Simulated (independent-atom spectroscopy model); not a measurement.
Ion backscattering of Ca₅Al₂Sb₆

Material: Ca₅Al₂Sb₆, density 4.268 g/cm³ (from a DFT-relaxed cell). Calculated for a thin film: kinematic factor at the mean atomic weight, Rutherford cross section in the laboratory frame with L'Ecuyer screening, area = atoms × cross section. Energy loss, isotope splitting and nuclear resonances are left out, resolution is ideal, and atoms about as light as the ion give no peak.

Conditions: 1 MeV ⁴He ions, scattering angle 120°.

```tsv
energy (keV)	assignment	relative intensity	kinematic factor	cross section (b/sr)
638	Al	2.1	0.6384	1.51
740	Ca	12.9	0.7403	3.62
906	Sb	100.0	0.9061	23.5
```

Question: How do the shares of the listed intensity compare with the atomic fractions?

Answer: Sb: 87.0 % of the intensity, 46.2 % of the atoms; Ca: 11.2 % of the intensity, 38.5 % of the atoms; Al: 1.9 % of the intensity, 15.4 % of the atoms. The Rutherford cross section grows roughly as Z².
